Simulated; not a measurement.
Varying the input for Mg2NCl

All trials start from this input:

```yaml
crystal:
  lattice:
    - [1.6606666161, 0.9587863178, 6.002977]
    - [-1.6606666161, 0.9587863178, 6.002977]
    - [0.0, -1.9175726357, 6.002977]
  atoms:
    - { symbol: Mg, position: [0.222815, 0.222815, 0.222815] }
    - { symbol: Mg, position: [0.777185, 0.777185, 0.777185] }
    - { symbol: "N", position: [0.5, 0.5, 0.5] }
    - { symbol: Cl, position: [0.0, 0.0, 0.0] }
basis:
  ecutwfc: 420
kpoints:
  mp_grid: { grid: [6, 6, 6] }
hamiltonian:
  xc: pbe
scf:
  occupations: { method: gaussian, width: 0.1 }
output:
  forces: true
  stress: true
  eigenvalues: true
```

Command:

```bash
dft run input.yaml --threads 1 --pin off --max-ram 1331MiB --backend cpu --events-out ev --progress --plain --runs-dir out
```

The run converges in 6 SCF iterations on 32 irreducible k-points: pressure -0.09 GPa, largest force 0.011 eV/Å, gap on the sampled k-points 2.24 eV.

The inputs are trials, many of them unsound on purpose. Their numbers show the effect of the settings and aren't properties of the material. Each trial's input is given as a difference from the reference's; energies are extrapolated to zero smearing where there is one, and pressure is positive in compression. Charged cells sit in a uniform background, and their pressures hang on that convention.

Trial 1:

```diff
+total_charge: -1
 basis:
-  ecutwfc: 420
+  ecutrho_ratio: 3
 kpoints:
-  mp_grid: { grid: [6, 6, 6] }
+  mp_grid: { grid: [3, 3, 3] }
 scf:
+  mixing: { globalisation: backtrack }
+  convergence: { dr2_threshold: "1e-7 eV" }
+  max_iter: 94
 output:
+  dos: { method: smearing }
```

The run converges in 9 SCF iterations on 6 irreducible k-points: pressure 2.97 GPa (with the neutralising background of the charged cell), largest force 0.265 eV/Å, no gap. It warns that the density cutoff lies under the recommended one; that the SCF threshold is loose for the stress.

Trial 2 (volume scaled):

```diff
 crystal:
   lattice:
-    - [1.6606666161, 0.9587863178, 6.002977]
-    - [-1.6606666161, 0.9587863178, 6.002977]
-    - [0.0, -1.9175726357, 6.002977]
+    - [1.6427604595, 0.9484481935, 5.9382498324]
+    - [-1.6427604595, 0.9484481935, 5.9382498324]
+    - [0.0, -1.896896387, 5.9382498324]
 basis:
-  ecutwfc: 420
+  ecutwfc: "9 Ha"
 kpoints:
-  mp_grid: { grid: [6, 6, 6] }
+  mp_grid: { grid: [3, 3, 3], shift: [0.5, 0.5, 0] }
```

The run converges in 6 SCF iterations on 10 irreducible k-points: energy 426 meV per atom above the reference, pressure 3.70 GPa (unreliable at so low a cutoff), largest force 0.224 eV/Å (unreliable too), gap on the sampled k-points 3.49 eV. It warns that the cutoff lies under the recommended one, 420 eV for these potentials; that the mesh lowers the symmetry.

Trial 3:

```diff
 crystal:
+  symmetry: { detect: false }
 basis:
-  ecutwfc: 420
+  precision: f64
 kpoints:
-  mp_grid: { grid: [6, 6, 6] }
+  mp_grid: { grid: [3, 3, 3] }
 scf:
-  occupations: { method: gaussian, width: 0.1 }
+  occupations: { method: fermi_dirac, width: "0.02 Ry" }
```

The run converges in 6 SCF iterations on 14 irreducible k-points: energy 44.6 meV per atom above the reference, pressure 0.45 GPa, largest force 0.055 eV/Å.

Trial 4:

```diff
 kpoints:
-  mp_grid: { grid: [6, 6, 6] }
+  mp_grid: { grid: [3, 3, 3] }
 hamiltonian:
+  pseudopotentials: { kind: nc, frozen_core: stored }
 scf:
+  max_iter: 65
```

The program refuses the input:

```text
Error: inconsistent input (hamiltonian.pseudopotentials.frozen_core, hamiltonian.pseudopotentials.kind): the key says how the frozen core of a PAW file is taken — remove the key, or set kind: paw or paw_fr
```

Next try, with these keys changed back:

```diff
 hamiltonian:
-  pseudopotentials: { kind: nc, frozen_core: stored }
```

The run converges in 6 SCF iterations on 6 irreducible k-points: energy 43.7 meV per atom above the reference, pressure 0.38 GPa, largest force 0.067 eV/Å, gap on the sampled k-points 2.20 eV.

Trial 5:

```diff
 basis:
-  ecutwfc: 420
+  ecutwfc: 500
+  ecutrho_ratio: 10
 kpoints:
-  mp_grid: { grid: [6, 6, 6] }
+  mp_grid: { grid: [3, 3, 3] }
 hamiltonian:
-  xc: pbe
+  xc: r2scan
 scf:
-  occupations: { method: gaussian, width: 0.1 }
+  occupations: { method: fixed }
```

The run converges in 8 SCF iterations on 6 irreducible k-points: pressure -2.01 GPa, largest force 0.153 eV/Å, gap on the sampled k-points 2.88 eV.

Trial 6:

```diff
 hamiltonian:
+  hubbard: { sites: [{ species: "N", l: p, u_eff: 1.7 }] }
```

The run converges in 8 SCF iterations on 32 irreducible k-points: pressure -1.17 GPa, largest force 0.133 eV/Å, gap on the sampled k-points 2.63 eV. Under a U the state reached may not be the lowest.

Trial 7:

```diff
 kpoints:
-  mp_grid: { grid: [6, 6, 6] }
+  mp_grid: { grid: [7, 5, 1], shift: [0.5, 0.5, 0] }
 output:
+  polarization: {}
```

The program refuses the input:

```text
Error: output.polarization with scf.occupations: <smearing|tetrahedron|explicit> — the Berry phase is that of a manifold of filled bands, the same in number at every k-point — a smearing, tetrahedron or explicit fill defines no such manifold; use scf.occupations.method: fixed on an insulating deck
```

Next try, with these keys changed back:

```diff
 kpoints:
-  mp_grid: { grid: [7, 5, 1], shift: [0.5, 0.5, 0] }
+  mp_grid: { grid: [6, 6, 6] }
```

The message stays the same; the change is kept.

Next try, with these keys changed back:

```diff
 output:
-  polarization: {}
```

The run converges in 6 SCF iterations on 32 irreducible k-points: the reference's energy to 0.01 meV per atom, pressure -0.09 GPa, largest force 0.011 eV/Å, gap on the sampled k-points 2.24 eV.